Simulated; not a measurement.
Here is the system:

MgS:
```xyz
2
Lattice="0.0000 2.8486 2.8486 2.8486 0.0000 2.8486 2.8486 2.8486 0.0000" Properties=species:S:1:pos:R:3 pbc="T T T"
Mg     0.0000     0.0000     0.0000
S      1.4243     1.4243     1.4243
```

This is the PBE-relaxed structure.

**Question.** All from PBE in a plane-wave PAW code, unless another level is named. Give the formation energy from the elements (no fitted shifts).

**Answer.** -1.43 eV/atom.

**Question.** Next, the hole effective mass, band 1 of 3 at the edge?

**Answer.** 1.5 along [100], 19 along [110], 3.9 along [111] (mₑ).

**Question.** Next, the band gap?

**Answer.** 3.37 eV (direct).

**Question.** Give the hole effective mass, band 3 of 3 at the edge.

**Answer.** 0.33 along [100], 0.27 along [110], 0.26 along [111] (mₑ).

**Question.** Predict the valence-band maximum.

**Answer.** at Γ.

**Question.** And the weight of the conduction-edge state by species (Voronoi cells)?

**Answer.** Mg 58 %, S 42 %.

Space group F-43m (zinc blende). The workflow started from a Materials Project entry (that database holds measured and hypothetical structures alike); the Crystallography Open Database copy checked does not list it. COD files the formula under space group No. 225, so this cell is another polymorph or a model. Whether it is the stable phase at ambient conditions was not checked. The PBE relaxation kept the symmetry of its start; its stability against distortions is not shown here. The references are the lowest solids computed at this level, not always the standard phases.

Potentials: the later of the program's two PAW sets.
